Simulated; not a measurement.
Given:

BaMg2Sb2:
```xyz
5
Lattice="4.8130 0.0000 0.0000 -2.4065 4.1682 0.0000 0.0000 0.0000 8.1905" Properties=species:S:1:pos:R:3 pbc="T T T"
Ba     0.0000     0.0000     0.0000
Mg     2.4065     1.3894     3.0815
Mg     0.0000     2.7788     5.1090
Sb     2.4065     1.3894     6.0012
Sb     0.0000     2.7788     2.1893
```

This is the PBE-relaxed structure.

### Question
All from the unnamed program at the PBE level (PAW), unless another level is named. Give the smallest direct gap on the standard path.

### Answer
1.47 eV.

### Question
What about the band gap?

### Answer
0.90 eV (indirect).

### Question
And the formation energy from the elements (no fitted shifts)?

### Answer
-0.79 eV/atom.

### Question
And the conduction-band minimum?

### Answer
at M (3 equivalent valleys).

### Question
Next, the valence-band maximum?

### Answer
at Γ.

Space group P-3m1. The first step of the workflow began from a Materials Project structure, measured or hypothetical; the Crystallography Open Database files this formula in space group No. 164, but the cells were not matched. Its standing as an ambient phase is unchecked. The cell was relaxed with PBE under the symmetry of its start; its stability against distortions is not shown here. The references are the lowest solids computed at this level, not always the standard phases. Spin–orbit coupling is left out wherever it is not named.

Potentials: the later of the program's two PAW sets.
